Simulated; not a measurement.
A starting guess for Au:

```xyz
1
Lattice="0.0000 2.0400 2.0400 2.0400 0.0000 2.0400 2.0400 2.0400 0.0000" Properties=species:S:1:pos:R:3 pbc="T T T"
Au     0.0000     0.0000     0.0000
```

Question: What pressure does PBE+D3(BJ) (plane waves, PAW) find here?

Answer: 2.8 GPa.

Question: Cell and atoms are relaxed under the start's symmetry. What changes?

Answer: The volume grows by 1.6 % and the energy changes by -2 meV/atom; space group Fm-3m. Structure at the end of this first relaxation, on a 14×14×14 k-mesh:
```xyz
1
Lattice="0.0000 2.0510 2.0510 2.0510 0.0000 2.0510 2.0510 2.0510 0.0000" Properties=species:S:1:pos:R:3 pbc="T T T"
Au     0.0000     0.0000     0.0000
```

Symmetry was held in the PBE+D3(BJ) relaxation. The pairwise dispersion correction was not fitted to metals. Scalar-relativistic: spin–orbit coupling is off unless named, which matters more the heavier the elements.

Potentials: the earlier of the program's two PAW sets.
